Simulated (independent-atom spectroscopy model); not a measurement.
# Simulated characterisation of YIn₃

Density 7.393 g/cm³ (from a cell in the Crystallography Open Database); formula mass 433 g/mol; mass fractions Y 20.5 %, In 79.5 %.

**X-ray fluorescence.** Calculated with the Sherman equation for a thick sample under monochromatic light: primary fluorescence only, ideal detector. Only a fixed set of main lines is modelled (Kα, Kβ; from Sc Lℓ, Lη, Lα, Lβ1-4,6,15, Lγ1-3; from Gd Mα and Mβ, which are rough), and Siegbahn partners within 80 eV are merged at their weighted mean. Lines under 1 keV or 0.3 % are left out.

Conditions: 15 keV photons, incidence 30°, take-off 60° from the surface.

```tsv
energy (keV)	assignment	relative intensity	depth (μm)
1.922	Y Lα1,2	2.8	0.73
1.996	Y Lβ1	1.5	0.79
2.068	Y Lβ3,4	0.55	0.86
2.905	In Lℓ	2.8	1.3
3.112	In Lη	1.1	1.5
3.286	In Lα1,2	100.0	1.7
3.487	In Lβ1	48.0	1.9
3.559	In Lβ3,4	23.5	2.0
3.608	In Lβ6	0.91	2.1
3.714	In Lβ2,15	14.5	2.2
3.922	In Lγ1	3.4	1.2
4.160	In Lγ2,3	2.4	1.1
```

The depth is the 1/e sampling depth of each line in this geometry.

**Photon attenuation.** Mixture-rule values, computed from tabulated elemental coefficients (Elam et al. 2002): photoabsorption, coherent and incoherent scattering.

```csv
hν (keV),μ/ρ (cm²/g),half-value layer (mm),photo (%),coherent (%),incoherent (%)
10,119.1,0.00787,97.8,2.1,0.1
15,40.01,0.0234,95.7,4.1,0.2
17.48,43.13,0.0217,96.6,3.2,0.2
19.4,32.83,0.0286,96.1,3.6,0.3
25,16.71,0.0561,94.4,5.0,0.6
30,36.17,0.0259,97.9,1.8,0.3
122.1,0.8823,1.06,80.1,7.2,12.6
140.5,0.6291,1.49,74.8,7.9,17.3
461,0.09848,9.52,17.2,5.3,77.5
661.7,0.07529,12.5,9.3,3.4,87.3
```

**Photoelectron survey.** Simulated without chemical shifts from Dirac-Slater cross sections, dipole angular factors and TPP-2M paths; analyser transmission is flat. The TPP-2M gap parameter is set to 0, which shortens the paths if the solid is an insulator. Listed are full shells bound by more than 14 eV, with kinetic energy above 150 eV and area above 1 % of the strongest (a doublet is listed only if both partners pass the cuts on binding and kinetic energy, and then whole if its stronger partner passes 1 %); Auger lines and the 2s levels of N, O and F are left out, and shallow levels are bands in real solids.

Conditions: photon energy 1486.7 eV, 90° between source and analyser.

| binding energy (eV) | assignment | relative intensity |
| --- | --- | --- |
| 16.9 | In 4d5/2 | 13.4 |
| 17.7 | In 4d3/2 | 9.4 |
| 23.1 | Y 4p3/2 | 2.1 |
| 24.4 | Y 4p1/2 | 1.1 |
| 43.8 | Y 4s | 1.2 |
| 73.5 | In 4p | 25.7 |
| 122.9 | In 4s | 8.0 |
| 155.8 | Y 3d5/2 | 10.6 |
| 157.7 | Y 3d3/2 | 7.3 |
| 298.8 | Y 3p3/2 | 14.4 |
| 310.6 | Y 3p1/2 | 7.3 |
| 392.0 | Y 3s | 6.1 |
| 443.9 | In 3d5/2 | 100.0 |
| 451.4 | In 3d3/2 | 68.9 |
| 665.3 | In 3p3/2 | 61.8 |
| 703.2 | In 3p1/2 | 29.2 |
| 827.2 | In 3s | 20.3 |

**Electron mean free paths.** Calculated: TPP-2M for λ, Dirac partial waves of free atoms for elastic scattering, and the effective attenuation length L = λ(1 − 0.738 ω), ω being the single-scattering albedo. The TPP-2M gap parameter is set to 0, which shortens the paths if the solid is an insulator. Both formulas are extrapolated above 2 keV.

TPP-2M valence count per formula unit: 12; free-electron plasmon energy 13.0 eV.

```
energy (eV)  inelastic λ (nm)  elastic (nm)  transport (nm)  albedo  attenuation length (nm)
        148             0.709         0.375            1.10   0.391                    0.504
        200             0.828         0.424            1.31   0.387                    0.592
        577              1.64         0.699            2.65   0.383                     1.18
       1200              2.83          1.02            5.80   0.327                     2.14
       2000              4.21          1.33            10.9   0.278                     3.35
       3000              5.83          1.67            18.9   0.236                     4.82
       8000              13.1          3.03            79.0   0.142                     11.7
      10000              15.8          3.49             110   0.125                     14.4
```
